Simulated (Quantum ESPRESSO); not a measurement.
```
CELL_PARAMETERS angstrom
      0.00000     3.38653     3.38653
      3.38653     0.00000     3.38653
      3.38653     3.38653     0.00000
ATOMIC_POSITIONS crystal
  Na 0.25000 0.25000 0.25000
  Na 0.75000 0.75000 0.75000
  Se 0.00000 0.00000 0.00000
```

Cell and atoms were relaxed with PBEsol from Materials Project entry mp-1266, within its symmetry.

What does PBE (stringent potentials; pw.x of Quantum ESPRESSO, ONCV potentials, scalar-relativistic) give for the electronic structure near the Fermi level?

The PBE gap is direct, 2.11 eV at Γ. Spin-orbit splittings are left out.
